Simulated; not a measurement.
Na2WO4 (spinel, space group No. 227) at seven volumes, DFT-LDA with PAW potentials, shape and atoms relaxed at each. One row is withheld.

| V (Å³/atom) | P (GPa) | gap on the k-mesh (eV) |
|---|---|---|
| 11.578 | 8.31 | 5.36 |
| 11.960 | 4.98 | 5.33 |
| 12.341 | 2.24 | 5.22 |
| 12.723 | -0.01 | 5.11 |
| 13.105 | ? | ? |
| 13.486 | -3.36 | 4.90 |
| 13.868 | -4.58 | 4.79 |

Question: Fit the shown pressures and predict the withheld one.

Answer: P = (3/2)B₀(x^(7/2) − x^(5/2))[1 + (3/4)(B′ − 4)(x − 1)] with x = (V₀/V)^(2/3). Least squares on the six rows gives V₀ = 12.721 Å³/atom, B₀ = 67.7 GPa, B′ = 5.63. At V = 13.105, x = 0.9804 and P = -1.85 GPa. The run itself gave -1.85 GPa.

Question: Do the same for the gap.

Answer: A parabola in y = ln(V/V₀) gives E_g = 5.12 + (-3.3)y + (-7)y² eV; at y = 0.0297 that is 5.02 eV. The run gave 5.00 eV.

Space group Fd-3m (spinel). The first step of the workflow began from a Materials Project structure, measured or hypothetical; the Crystallography Open Database files this formula in space group No. 227, but the cells were not matched. Whether it is the stable phase at ambient conditions was not checked. Symmetry was held in the LDA relaxation; of distortions, only those at the zone centre were tested. The run is not spin-polarised. No Hubbard U is applied. Spin–orbit coupling is left out wherever it is not named.

Potentials: the later of the program's two PAW sets.
